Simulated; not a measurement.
TaCu3Te4:
```
CELL_PARAMETERS angstrom
      5.96106     0.00000     0.00000
      0.00000     5.96106     0.00000
      0.00000     0.00000     5.96106
ATOMIC_POSITIONS crystal
  Ta 0.00000 0.00000 0.00000
  Cu 0.00000 0.50000 0.00000
  Cu 0.50000 0.00000 0.00000
  Cu 0.00000 0.00000 0.50000
  Te 0.25644 0.74356 0.74356
  Te 0.74356 0.74356 0.25644
  Te 0.74356 0.25644 0.74356
  Te 0.25644 0.25644 0.25644
```

Relaxed with r²SCAN. Special points in fractions of this cell's reciprocal vectors: Γ (0.000, 0.000, 0.000); X (0.000, 0.500, 0.000); M (0.500, 0.500, 0.000); R (0.500, 0.500, 0.500).

Task: List the band energies nearest the valence-band maximum at these points for the unnamed program at the r²SCAN with spin–orbit coupling level (PAW).

Result: In eV from the valence-band maximum; about four levels below and three above (degenerate sets whole), none deeper than 8.9 eV; points with the same levels are listed once.

```
k                    below                          above
-  -----------------------  -----------------------------
Γ  -0.41 -0.41 -0.41 -0.41  1.50 1.50 1.53 1.53 1.53 1.53
X  -0.64 -0.64 -0.59 -0.59            1.22 1.22 1.72 1.72
M  -0.91 -0.91 -0.33 -0.33            1.54 1.54 1.85 1.85
R      0.00 0.00 0.00 0.00            2.09 2.09 2.09 2.09
```

Space group P-43m. The first step of the workflow began from a Materials Project structure, measured or hypothetical; the Crystallography Open Database copy checked does not list it. Whether it is the stable phase at ambient conditions was not checked. Symmetry was held in the r²SCAN relaxation; whether a distortion lowers the energy is not shown. The run is not spin-polarised.

Potentials: the later of the program's two PAW sets.
